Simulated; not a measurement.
CsCl (CsCl type, Pm-3m) at seven volumes, PBEsol in a plane-wave PAW code, scaled uniformly. One row is withheld.

```csv
V (Å³/atom),P (GPa)
30.644,2.23
31.654,1.34
32.664,?
33.675,-0.01
34.685,-0.51
35.695,-0.93
36.705,-1.27
```

### Question
Fit the shown pressures and predict the withheld one.

### Answer
Third-order Birch–Murnaghan: P = (3/2)B₀(x^(7/2) − x^(5/2))[1 + (3/4)(B′ − 4)(x − 1)] with x = (V₀/V)^(2/3). Least squares on the six rows gives V₀ = 33.660 Å³/atom, B₀ = 18.49 GPa, B′ = 5.34. At V = 32.664, x = 1.0202 and P = 0.60 GPa. The run itself gave 0.60 GPa.

Symmetry was held in the PBEsol relaxation. Spin–orbit coupling is left out wherever it is not named.

Potentials: the earlier of the program's two PAW sets. The files were generated under PBE; for other functionals the program regenerates the frozen cores, and for LDA and PBEsol the local potential too.
